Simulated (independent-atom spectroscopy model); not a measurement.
## EuBi₂S₄: electron backscattering and penetration

Material: EuBi₂S₄, density 6.696 g/cm³ (from a DFT-relaxed cell). Monte Carlo simulation with 6000 electron tracks, free-atom Dirac elastic cross sections and the Joy-Luo stopping power; no straggling, secondaries or channelling.

Input settings:

```yaml
task: "sem"
elements: ["Eu", "Bi", "S"]
counts: [1, 2, 4]
density: 6.696   # g/cm^3
beam_energy: [5, 20, 50]   # keV
tilt: 0   # deg
```

Beam tilt 0° from the normal.

| beam (keV) | backscatter coefficient | mean exit energy / beam energy | depth holding 99 % of tracks (nm) | median deposition depth (nm) | radius holding 90 % of exits (nm) |
| --- | --- | --- | --- | --- | --- |
| 5 | 0.40 | 0.74 | 180 | 52 | 88 |
| 20 | 0.44 | 0.75 | 1400 | 420 | 750 |
| 50 | 0.46 | 0.77 | 6200 | 1800 | 3300 |

Run: 2.4 s of CPU time on 1 thread of Intel(R) Xeon(R) Processor @ 2.60GHz (shared host), peak memory 0.87 GiB.
